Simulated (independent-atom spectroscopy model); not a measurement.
Model calculation of the refractive index n = 1 − δ + i β from Henke atomic scattering factors, independent atoms; the tables cover 30 eV to 30 keV.

The intended calculation: Gd₂Zr₂O₇, density 6.845 g/cm³, photon energy 9251.7 eV.

**Question.** The run returned δ = 1.398e-02 and β = 1.524e-03. What was wrong with the input?

**Answer.** The density was typed in kg/m³, 1000 times too large, and δ and β scale with it. The sound input gives δ = 1.398e-05 and β = 1.524e-06. The typed input was:

```yaml
formula: Gd2Zr2O7
density: 6845   # g/cm3
photon_energy: 9251.7   # eV
```
